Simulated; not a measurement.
K₂O:
```
K2O
1.0
    0.00000     3.16772     3.16772
    3.16772     0.00000     3.16772
    3.16772     3.16772     0.00000
K O
2 1
Direct
  0.25000   0.25000   0.25000
  0.75000   0.75000   0.75000
  0.00000   0.00000   0.00000
```

Relaxed with PBEsol. Special points in fractions of this cell's reciprocal vectors: Γ (0.000, 0.000, 0.000); X (0.500, 0.000, 0.500); U (0.625, 0.250, 0.625); K (0.375, 0.375, 0.750); L (0.500, 0.500, 0.500); W (0.500, 0.250, 0.750).

**Question.** List the band energies nearest the valence-band maximum at these points for PBEsol in a plane-wave PAW code.

**Answer.** In eV from the valence-band maximum; about four levels below and three above (degenerate sets whole), none deeper than 8.9 eV; points with the same levels are listed once.

| k | below | above |
|---|---|---|
| Γ | -0.55 -0.55 -0.55 | 1.87 5.44 5.44 |
| X | -0.79 0.00 0.00 | 3.23 6.34 6.38 |
| U | -0.54 -0.14 -0.07 | 3.39 6.26 6.64 |
| L | -0.49 -0.23 -0.23 | 4.06 6.39 6.61 6.61 |
| W | -0.36 -0.36 -0.01 | 3.42 6.27 6.27 |

Space group Fm-3m (anti-fluorite). The cell was relaxed with PBEsol under the symmetry of its start; of distortions, only those at the zone centre were tested.

Potentials: the later of the program's two PAW sets.
